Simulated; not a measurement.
BeTe (NiAs type, P6_3/mmc) under volume change, plane-wave PAW PBEsol, shape and atoms relaxed at each volume.

| V (Å³/atom) | E − E(relaxed) (meV/atom) | P (GPa) |
|---|---|---|
| 17.017 | 40.4 | 8.34 |
| 17.578 | 17.0 | 5.12 |
| 18.139 | 4.0 | 2.36 |
| 18.700 | 0.0 | 0.00 |
| 19.261 | 3.6 | -2.02 |
| 19.822 | 13.8 | -3.75 |
| 20.383 | 29.6 | -5.25 |

Question: What does a third-order Birch–Murnaghan fit give for V₀, B₀ and B′?

Answer: V₀ = 18.70 Å³/atom, B₀ = 72.7 GPa, B′ = 4.1.

This is a known high-pressure phase of the composition, computed here at zero pressure and temperature. The cell was relaxed with PBEsol under the symmetry of its start. At this level the phase is dynamically unstable (imaginary phonons). Spin–orbit coupling is left out wherever it is not named.

Potentials: the earlier of the program's two PAW sets. The files were generated under PBE; for other functionals the program regenerates the frozen cores, and for LDA and PBEsol the local potential too.
